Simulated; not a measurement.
Relaxed-ion elastic tensor of BaF2 in space group P6_3/mmc (No. 194; Ba on 2c, F on 2a, F on 2d) in GPa (Voigt order), r²SCAN in a plane-wave PAW code; density 5.77 g/cm³, 16.81 Å³ per atom.

```
 106   114  36.2   0.0   0.0   0.0
 114   106  36.2   0.0   0.0   0.0
36.2  36.2  67.4   0.0   0.0   0.0
 0.0   0.0   0.0  26.0   0.0   0.0
 0.0   0.0   0.0   0.0  26.0   0.0
 0.0   0.0   0.0   0.0   0.0  -3.9
```

Q: Is the crystal mechanically stable?

A: No: the smallest eigenvalue of C is -7.7 GPa.

The workflow started from a Materials Project entry (that database holds measured and hypothetical structures alike); the Crystallography Open Database copy checked does not list it. It is not the phase usual at ambient conditions (space group No. 225). The cell was relaxed with r²SCAN under the symmetry of its start. At this level the phase is dynamically unstable (imaginary phonons). Scalar-relativistic: spin–orbit coupling is off unless named, which matters more the heavier the elements.

Potentials: the later of the program's two PAW sets.
